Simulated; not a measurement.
An input:

```yaml
crystal:
  lattice:
    - [0.0, 2.3055557565, 2.3055557565]
    - [2.3055557565, 0.0, 2.3055557565]
    - [2.3055557565, 2.3055557565, 0.0]
  atoms:
    - { symbol: Sc, position: [0.0, 0.0, 0.0], spin: 0.633 }
hamiltonian:
  xc: r2scan
  pseudopotentials:
    kind: paw
    paw:
      Sc: "pseudopotentials/Sc.paw"
basis:
  ecutwfc: 500
  fft_grid_basis: typed
kpoints:
  mp_grid: { grid: [19, 19, 19], shift: [0, 0, 0] }
magnetization:
  spin_polarized: true
scf:
  occupations: { method: fermi_dirac, width: 0.05 }
output:
  stress: true
```

Output

```
Engine: dft, aarch64-unknown-linux-gnu
Pseudopotentials: kind: paw
Pseudopotential: Sc, paw, valence charge 11, recommended cutoff 500 eV (meta_gga) 
Functional definition: r2SCAN
  parameter k0 = 0.174
  parameter k1 = 0.065
  parameter a1 = 4.9479
  exchange = r2scan_x(k0 = k0, k1 = k1, a1 = a1)
  correlation = r2scan_c
Crystal: 1 atoms, lattice volume = 24.511 Å³
Basis set: ecut = 500 eV, 609 PW (Γ), exchange–correlation on 96×96×96 points (64 copies of the dense FFT grid, shifted against one another)
Bands: 10, of which v1, the nominal top of the filled ones, is band 6 counted from 1 (5 counted from 0)
Symmetry: 48 space group operations
Space group: Fm-3m (ITA 225), of the structure as read, at distance tolerance 2.9e-5 Å
Magnetic group: BNS 225.116 (UNI 1618), of the structure as read, at distance tolerance 2.9e-5 Å
k-points: 220 of 6859
Non-local potential: Sc, projectors of the file, l = 0: 3, l = 1: 2, l = 2: 3, l = 3: 1
PAW form: soft (Blöchl's): semilocal exchange-correlation on the pseudo side does not see the compensation charge
PAW frozen core: Sc, regenerated for the run's functional (the file was generated under x = pbe(κ = 0.804, μ = 0.2195149727645171), c = pbe(β = 0.06672455060314922))
PAW one-centre angular grid: Sc, 590 points (default); XC on 160 Gauss nodes
Initial density: superposition of atomic densities (chi_scale 0.1, normalization cell)
Starting moments: Σ|m| = 0.633 μB on 1 of 1 site
Initial wavefunctions: pseudopotential atomic-orbital guess
Functional: x = r2scan, c = r2scan; τ floored in thin density (d = 2e-4 eV/Å³)
iter 1 solved again at ethr=2.44e-3 eV; its pass at ethr=3.10e-3 eV (dr2=2.68e-1 eV) is discarded
SCF iter   1: F=—  HF=-2140.517595 eV  |F-HF|=—  |Δ(HF+E_count)|=         —  Δρ=2.70e-2 (↑2.70e-2 ↓6.86e-3)  dr2=2.90e-1  dr2_τ=2.23e-3  dr2_m=3.77e-2  M=0.492 μB ∫|m|=0.492 μB  β_m=1.00  ethr=2.44e-3  ⟨swp⟩=2.0  Hψ=31722  notcnv=0
Mixer restart at iter 1: flushing history
SCF iter   2: F=—  HF=-2140.574890 eV  |F-HF|=—  |Δ(HF+E_count)|=         —  Δρ=1.32e-2 (↑1.32e-2 ↓7.84e-3)  dr2=1.45e-1  dr2_τ=3.26e-4  dr2_m=3.06e-3  M=0.402 μB ∫|m|=0.402 μB  β_m=1.00  ethr=2.44e-3  ⟨swp⟩=2.1  Hψ=6985  notcnv=0
Mixer restart at iter 2: flushing history
SCF iter   3: F=—  HF=-2140.517818 eV  |F-HF|=—  |Δ(HF+E_count)|=   5.71e-2  Δρ=5.03e-3 (↑5.00e-3 ↓5.03e-3)  dr2=3.28e-2  dr2_τ=2.36e-4  dr2_m=1.05e-4  M=0.415 μB ∫|m|=0.417 μB  β_m=1.00  ethr=1.32e-3  ⟨swp⟩=2.4  Hψ=7277  notcnv=0  κ⁻¹=1.0e0(r=1)
SCF iter   4: F=—  HF=-2140.511214 eV  |F-HF|=—  |Δ(HF+E_count)|=   6.60e-3  Δρ=3.06e-3 (↑3.06e-3 ↓2.37e-3)  dr2=2.60e-3  dr2_τ=1.21e-4  dr2_m=5.96e-4  M=0.484 μB ∫|m|=0.486 μB  β_m=1.00  ethr=2.99e-4  ⟨swp⟩=3.0  Hψ=8837  notcnv=0  κ⁻¹=1.4e-2(r=2)
SCF iter   5: F=—  HF=-2140.523107 eV  |F-HF|=—  |Δ(HF+E_count)|=   1.19e-2  Δρ=1.83e-3 (↑1.83e-3 ↓1.52e-3)  dr2=2.26e-4  dr2_τ=3.17e-5  dr2_m=5.33e-4  M=0.613 μB ∫|m|=0.614 μB  β_m=1.00  ethr=2.37e-5  ⟨swp⟩=2.1  Hψ=8593  notcnv=0  κ⁻¹=4.5e-3(r=3)
SCF iter   6: F=—  HF=-2140.528071 eV  |F-HF|=—  |Δ(HF+E_count)|=   4.96e-3  Δρ=1.86e-3 (↑1.86e-3 ↓1.79e-3)  dr2=2.15e-5  dr2_τ=3.28e-5  dr2_m=7.29e-4  M=0.702 μB ∫|m|=0.703 μB  β_m=1.00  ethr=2.06e-6  ⟨swp⟩=2.0  Hψ=7801  notcnv=0  κ⁻¹=1.2e-1(r=3)
SCF iter   7: F=—  HF=-2140.536594 eV  |F-HF|=—  |Δ(HF+E_count)|=   8.52e-3  Δρ=1.73e-3 (↑1.59e-3 ↓1.73e-3)  dr2=6.55e-5  dr2_τ=3.94e-5  dr2_m=6.07e-4  M=0.869 μB ∫|m|=0.872 μB  β_m=1.00  ethr=1.96e-7  ⟨swp⟩=3.8  Hψ=11341  notcnv=0
Mixer restart at iter 7: flushing history
SCF iter   8: F=—  HF=-2140.537294 eV  |F-HF|=—  |Δ(HF+E_count)|=   7.01e-4  Δρ=8.30e-4 (↑8.18e-4 ↓8.30e-4)  dr2=2.27e-5  dr2_τ=5.94e-6  dr2_m=1.46e-4  M=0.895 μB ∫|m|=0.899 μB  β_m=1.00  ethr=1.96e-7  ⟨swp⟩=2.8  Hψ=8248  notcnv=0  κ⁻¹=1.0e0(r=1)
SCF iter   9: F=—  HF=-2140.537118 eV  |F-HF|=—  |Δ(HF+E_count)|=   1.76e-4  Δρ=2.01e-4 (↑1.35e-4 ↓2.01e-4)  dr2=7.39e-6  dr2_τ=1.85e-7  dr2_m=4.48e-6  M=0.917 μB ∫|m|=0.922 μB  β_m=1.00  ethr=1.96e-7  ⟨swp⟩=2.9  Hψ=7993  notcnv=0  κ⁻¹=3.4e-2(r=2)
SCF iter  10: F=—  HF=-2140.537000 eV  |F-HF|=—  |Δ(HF+E_count)|=   1.18e-4  Δρ=8.56e-5 (↑7.02e-5 ↓8.56e-5)  dr2=1.77e-6  dr2_τ=4.33e-8  dr2_m=8.97e-7  M=0.918 μB ∫|m|=0.924 μB  β_m=1.00  ethr=6.72e-8  ⟨swp⟩=2.3  Hψ=7151  notcnv=0  κ⁻¹=8.8e-3(r=3)
SCF iter  11: F=—  HF=-2140.536906 eV  |F-HF|=—  |Δ(HF+E_count)|=   9.47e-5  Δρ=3.38e-5 (↑3.38e-5 ↓3.23e-5)  dr2=2.89e-7  dr2_τ=1.10e-8  dr2_m=1.66e-7  M=0.920 μB ∫|m|=0.926 μB  β_m=1.00  ethr=1.61e-8  ⟨swp⟩=2.8  Hψ=7335  notcnv=0  κ⁻¹=1.7e-4(r=4)
SCF iter  12: F=—  HF=-2140.536897 eV  |F-HF|=—  |Δ(HF+E_count)|=   8.73e-6  Δρ=1.55e-5 (↑1.55e-5 ↓7.81e-6)  dr2=4.75e-8  dr2_τ=1.05e-9  dr2_m=2.17e-8  M=0.918 μB ∫|m|=0.925 μB  β_m=1.00  ethr=2.63e-9  ⟨swp⟩=2.0  Hψ=6970  notcnv=0  κ⁻¹=8.8e-5(r=5)
SCF iter  13: F=—  HF=-2140.536897 eV  |F-HF|=—  |Δ(HF+E_count)|=   3.08e-8  Δρ=6.42e-6 (↑6.42e-6 ↓4.81e-6)  dr2=7.82e-9  dr2_τ=1.72e-10  dr2_m=5.33e-9  M=0.918 μB ∫|m|=0.925 μB  β_m=1.00  ethr=4.32e-10  ⟨swp⟩=2.0  Hψ=6963  notcnv=0  κ⁻¹=2.8e-5(r=6)
SCF iter  14: F=—  HF=-2140.536897 eV  |F-HF|=—  |Δ(HF+E_count)|=   9.24e-8  Δρ=2.25e-6 (↑1.84e-6 ↓2.25e-6)  dr2=4.12e-10  dr2_τ=7.01e-11  dr2_m=6.51e-10  M=0.918 μB ∫|m|=0.924 μB  β_m=1.00  ethr=7.11e-11  ⟨swp⟩=2.9  Hψ=7375  notcnv=0  κ⁻¹=1.2e-6(r=7)
SCF iter  15: F=—  HF=-2140.536897 eV  |F-HF|=—  |Δ(HF+E_count)|=   2.28e-7  Δρ=1.78e-6 (↑1.67e-6 ↓1.78e-6)  dr2=1.16e-10  dr2_τ=3.03e-11  dr2_m=6.11e-10  M=0.918 μB ∫|m|=0.925 μB  β_m=1.00  ethr=3.74e-12  ⟨swp⟩=1.0  Hψ=14749  notcnv=0  κ⁻¹=9.9e-8(r=8)
SCF iter  16: F=-2140.536897 eV  HF=-2140.536897 eV  |F-HF|=3.98e-9  |Δ(HF+E_count)|=   3.47e-8  Δρ=4.97e-7 (↑4.97e-7 ↓4.39e-7)  dr2=6.73e-12  dr2_τ=2.23e-12  dr2_m=4.56e-11  M=0.918 μB ∫|m|=0.925 μB  ethr=1.05e-12  ⟨swp⟩=3.0  Hψ=11024  notcnv=0
SCF 1 converged in 16 iterations: F = -2140.536897 eV  dr2 = 6.73e-12
at 1 of the mixer's solves, the last at iteration 6, it left a direction of its history that read negative out of its fit and stepped the other way along it
this state was not tested for a lower state beside it, because the mixer in use, unlike msr1, does not test its closes by its own steps (another_mixer; see scf.mixing.algorithm and scf.lower_state_search)
SCF converged after 16 iterations
Magnetization: 0.9182 μB (5.9591 up, 5.0409 down)
Absolute magnetization: 0.9239 μB (∫|ρ↑−ρ↓|, with the PAW one-centre terms)
Spin contamination: 0.0284 ħ² per cell (⟨S²⟩ above its minimum at these occupations)
Per-site moments (μB) at R_I (Å): [(0.6288432240402343, 1.3449761406054852)]
Free energy (F): -2140.536897 eV
Harris-Foulkes:  -2140.536897 eV  (|F-HF|=3.98e-9)
Internal energy: -2140.528955 eV  (E = F + TS)
E sigma→0 (E₀):  -2140.532926 eV
Entropy (-TS):   -0.007942 eV (-7.942 meV/atom)
Fermi energy:    9.495330 eV
--- Per-component energies (eV) ---
  E_band       = -178.813314
  E_kinetic    = 260.641165
  E_local      = -837.284521  (includes V_loc(G=0)·N_el)
  E_nonlocal   = 82.027980
  E_hartree    = 284.783131
  E_xc         = -100.188638
  E_vxc        = -141.625279  (∫ρ·V_xc dr)
  E_paw        = -964.050347  (= ΣΔE_a)
  E_vpaw       = -121.500569  (= ΣTr[D̂ρ^β])
  E_aug_tail   = 0.000005  (compensation charges beyond the density's cutoff)
  E_vtau       = 9.361644  (kinetic-family band-sum trace: ∫τ·v_τ [+ j·A + Jᵃ·Aᵃ] dr)
  E_ewald      = -866.219238
  E_core_change = -0.238492  (= ΣΔE_core)
  E_smearing   = -0.007942  (= −TS)
  E_closure    = 0.000000  (closes the sum)
  Σ components = -2140.536897   (vs F -2140.536897, Δ=0.00e0)
--- Stress (GPa, compression-positive) ---
        2.393205      -0.000000       0.000000
       -0.000000       2.393205      -0.000000
       -0.000000      -0.000000       2.393205
  P = ⅓ Tr σ = 2.3932 GPa (23.932 kbar)
```

Cost: a run of the r2SCAN equation of state behind this needed 11 s of wall time on 2 threads of Arm Neoverse V1, with a peak memory of 0.35 GiB. Launch command: `dft run input.yaml --threads 2 --pin off --max-ram 6144MiB --backend cpu --events-out ev --progress --plain --runs-dir out`. The host was shared with other jobs. The program was a development build.
